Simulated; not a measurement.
**Strain response of ScHg**

These are results of DFT PBEsol, scalar-relativistic, plane waves, PAW, not measurements. Run with 420 eV cutoff, 16×16×16 k-mesh, Gaussian smearing of 0.10 eV, no spin polarisation.

Starting point, cell and atoms relaxed:

```yaml
crystal:
  lattice:
    - [3.46736, 0.00000, 0.00000]
    - [0.00000, 3.46736, 0.00000]
    - [0.00000, 0.00000, 3.46736]
  atoms:
    - { symbol: Sc, position: [0.50000, 0.50000, 0.50000] }
    - { symbol: Hg, position: [0.00000, 0.00000, 0.00000] }
```

Deformation: shear that moves c along a by the strain times its height over the a-b plane, the cell held and the atoms relaxed, all within the symmetry that the strain leaves. Energies are extrapolated to zero smearing.

Spin–orbit coupling is left out, which can shift energies with elements as heavy as these.

```tsv
strain (%)	ΔE (meV/atom)	a (Å)	b (Å)	c (Å)
+0.0	0.0	3.467	3.467	3.467
+2.0	1.5	3.467	3.467	3.468
+4.0	5.8	3.467	3.467	3.470
+6.0	12.7	3.467	3.467	3.474
+8.0	22.3	3.467	3.467	3.478
+12.0	49.2	3.467	3.467	3.492
```

(1) What stiffness (1/V) d²E/dε² at zero strain does a cubic fit over all points give?

Answers

(1) A cubic fit gives (1/V) d²E/dε² = 55 GPa at zero strain (the shear constant for this plane and direction).

Time and hardware: 6 of the runs behind this (PBEsol single point; inputs of 2 atoms) took 5.9 to 56 s of wall time each (median 40 s), on one thread of Arm Neoverse V1. Launch command: `dft run input.yaml --threads 1 --pin off --max-ram 2560MiB --backend cpu --events-out ev --progress --plain --runs-dir out`. The hosts were shared with other jobs. The program was a development build.
